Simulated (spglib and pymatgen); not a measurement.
**SnP in Fm-3m**

Space group Fm-3m (No. 225); a = b = c = 5.5587 Å, α = β = γ = 90.00°

```json
[
 {"atom": "Sn", "site": "4b", "symmetry": "m-3m", "x": "0.5000", "y": "0.5000", "z": "0.5000"},
 {"atom": "P", "site": "4a", "symmetry": "m-3m", "x": "0.0000", "y": "0.0000", "z": "0.0000"}
]
```

Q: Generate every atomic position in the conventional cell.

A: 8 atoms, in fractional coordinates:

```json
[
 {"atom": "Sn", "x": "0.0000", "y": "0.0000", "z": "0.5000"},
 {"atom": "Sn", "x": "0.0000", "y": "0.5000", "z": "0.0000"},
 {"atom": "Sn", "x": "0.5000", "y": "0.0000", "z": "0.0000"},
 {"atom": "Sn", "x": "0.5000", "y": "0.5000", "z": "0.5000"},
 {"atom": "P", "x": "0.0000", "y": "0.0000", "z": "0.0000"},
 {"atom": "P", "x": "0.0000", "y": "0.5000", "z": "0.5000"},
 {"atom": "P", "x": "0.5000", "y": "0.0000", "z": "0.5000"},
 {"atom": "P", "x": "0.5000", "y": "0.5000", "z": "0.0000"}
]
```

The structure is the DFT-relaxed one (GGA, GGA+U or r2SCAN) of Materials Project entry mp-475. Worked out with spglib and pymatgen to 0.01 Å.
